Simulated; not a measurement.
The cell whose phonons are given is a generated cell of TaAs: the first start was made by placing the elements on the sites of a structure type, and the end was not matched to a known phase here, so it may be hypothetical. Known forms of TaAs include space group No. 109.

Phonons of a relaxed structure of TaAs by density-functional perturbation theory (low response-accuracy setting, no LO–TO term) at Γ and zone-boundary points with q components 0 or ½ of the primitive reciprocal vectors. All values below come from PBEsol (plane waves to 420 eV, PAW, scalar-relativistic). Γ-centred k-mesh 6×12×6, Fermi–Dirac smearing 0.05 eV. The values are rounded to 5 cm⁻¹; in metals and narrow-gap cells they move by 10 % and more with mesh and smearing.

```
CELL_PARAMETERS angstrom
      6.18009     0.00000     0.00000
      0.00000     3.43492     0.00000
      0.00000     0.00000     6.52590
ATOMIC_POSITIONS crystal
  Ta 0.00679 0.25000 0.18361
  Ta 0.50679 0.25000 0.31639
  Ta 0.99321 0.75000 0.81639
  Ta 0.49321 0.75000 0.68361
  As 0.19159 0.25000 0.57078
  As 0.69159 0.25000 0.92922
  As 0.80841 0.75000 0.42922
  As 0.30841 0.75000 0.07078
```

Space group Pnma (No. 62), AFLOW prototype AB_oP8_62_c_c (B31, as in MnP).

```json
[
 {"q": "Γ", "wavenumbers (cm⁻¹; i marks imaginary)": "0 (×3), 95, 110, 125 (×2), 135 (×3), 145, 160, 190, 195 (×2), 200 (×2), 210 (×2), 215, 250, 255, 260, 265"},
 {"q": "X (½, 0, 0)", "wavenumbers (cm⁻¹; i marks imaginary)": "80 (×2), 90 (×2), 95 (×2), 100 (×2), 120 (×2), 150 (×2), 195 (×2), 200 (×2), 210 (×4), 260 (×2), 265 (×2)"},
 {"q": "Y (0, ½, 0)", "wavenumbers (cm⁻¹; i marks imaginary)": "105 (×2), 110 (×4), 125 (×2), 135 (×2), 145 (×2), 200 (×4), 230 (×2), 240 (×2), 260 (×4)"},
 {"q": "S (½, ½, 0)", "wavenumbers (cm⁻¹; i marks imaginary)": "95 (×4), 130 (×4), 155 (×4), 195 (×4), 240 (×4), 260 (×4)"}
]
```

No instability shows at these points (nothing beyond 15i cm⁻¹, the threshold used here). Other wavevectors were not sampled, so this does not prove stability.

No spin polarisation in the result.
